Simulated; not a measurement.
K₂Sn₂O₃ in space group R-3m (No. 166; K on 3b, K on 3a, Sn on 6c, O on 9d) under volume change, PBEsol (plane waves, PAW), shape and atoms relaxed at each volume.

```csv
V (Å³/atom),E − E(relaxed) (meV/atom),P (GPa),gap on the k-mesh (eV)
19.161,19.2,3.59,0.66
19.792,?,?,?
20.424,?,?,?
21.056,0.0,0.01,0.98
21.687,1.6,-0.79,1.07
22.319,6.0,-1.44,1.15
22.951,12.7,-1.93,1.22
```

Question: Some entries are withheld; supply them.

Answer: 
- 19.792, E − E(relaxed) (meV/atom): 8.0
- 19.792, P (GPa): 2.16
- 19.792, gap on the k-mesh (eV): 0.78
- 20.424, E − E(relaxed) (meV/atom): 1.9
- 20.424, P (GPa): 0.98
- 20.424, gap on the k-mesh (eV): 0.89

Question: What does a third-order Birch–Murnaghan fit give for V₀, B₀ and B′?

Answer: V₀ = 21.06 Å³/atom, B₀ = 29.0 GPa, B′ = 5.8.

Question: How does the gap respond to pressure near equilibrium?

Answer: dE_g/d ln V ≈ 3.1 eV, so dE_g/dP = −(dE_g/d ln V)/B₀ ≈ -110 meV/GPa (for the gap sampled on this mesh).

The workflow started from a Materials Project entry (that database holds measured and hypothetical structures alike); the Crystallography Open Database files this formula in space group No. 166, but the cells were not matched. Its standing as an ambient phase is unchecked. The PBEsol relaxation kept the symmetry of its start; whether a distortion lowers the energy is not shown. Spin–orbit coupling is left out wherever it is not named.

Potentials: the earlier of the program's two PAW sets. The files were generated under PBE; for other functionals the program regenerates the frozen cores, and for LDA and PBEsol the local potential too.
